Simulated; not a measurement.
Relaxed CdI₂ (CdI2 type):

```
CELL_PARAMETERS angstrom
      4.24228     0.00000     0.00000
     -2.12114     3.67393     0.00000
      0.00000     0.00000     6.82527
ATOMIC_POSITIONS crystal
  Cd 0.00000 0.00000 0.00000
  I  0.33333 0.66667 0.25350
  I  0.66667 0.33333 0.74650
```

In each cell atom 2 (I, nearest neighbour Cd at 2.999 Å; its periodic images, 4.2 Å or more away, move with it) moves by s·(0.707, 0.707, 0.000) (along Cartesian [110]), the rest being held.

Calculation: PBE-D3(BJ) (plane waves to 420 eV, PAW, scalar-relativistic). k mesh 7×7×4 (Γ-centred), Fermi-Dirac smearing 0.05 eV. Stress and pressure are positive under compression. F⊥ is the part of the force across the line. CdI2 was relaxed with its symmetry unable to fall. Spin-orbit coupling is left out, though I is heavy. The PAW data are the program's earlier set.

| s (Å) | |F⊥| (eV/Å) | P (GPa) |
|---|---|---|
| -0.900 | 1.490 | 2.8 |
| -0.720 | 1.006 | 2.0 |
| -0.540 | (withheld) | 1.2 |
| -0.360 | 0.277 | 0.6 |
| -0.180 | (withheld) | 0.2 |
| 0.000 | 0.001 | 0.0 |
| 0.180 | 0.087 | 0.2 |
| 0.360 | 0.395 | 0.8 |
| 0.540 | 1.021 | 1.9 |
| 0.720 | 2.105 | 3.7 |
| 0.900 | (withheld) | 6.1 |

Question: Fill in the missing entries.

Answer: 
- -0.540, |F⊥| (eV/Å): 0.593
- -0.180, |F⊥| (eV/Å): 0.073
- 0.900, |F⊥| (eV/Å): 3.831

(A displaced cell: forces are minus the slopes of the energy, force constants its curvatures, and phonons follow from these.)
